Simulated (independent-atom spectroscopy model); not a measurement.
**AlAg: electron backscattering and penetration**

Material: AlAg, density 6.518 g/cm³ (from a cell in the Crystallography Open Database). Simulated by single-scattering Monte Carlo in a thick homogeneous target (6000 tracks per energy, so values carry statistical noise): Dirac partial-wave elastic cross sections of free atoms and continuous slowing down by the Joy-Luo formula, without straggling or secondary electrons. Tracks are followed down to 3 % of the beam energy or 100 eV, whichever is larger.

Input settings:

```yaml
task: "sem"
elements: ["Al", "Ag"]
counts: [1, 1]
density: 6.518   # g/cm^3
beam_energy: [5, 20, 30]   # keV
tilt: 60   # deg
```

Beam tilt 60° from the normal.

```csv
beam (keV),backscatter coefficient,mean exit energy / beam energy,depth holding 99 % of tracks (nm),median deposition depth (nm),radius holding 90 % of exits (nm)
5,0.52,0.77,140,34,86
20,0.54,0.79,1300,340,770
30,0.55,0.81,2500,670,1500
```

Run: 0.99 s of CPU time on 1 thread of Intel(R) Xeon(R) Processor @ 2.60GHz (shared host), peak memory 0.87 GiB.
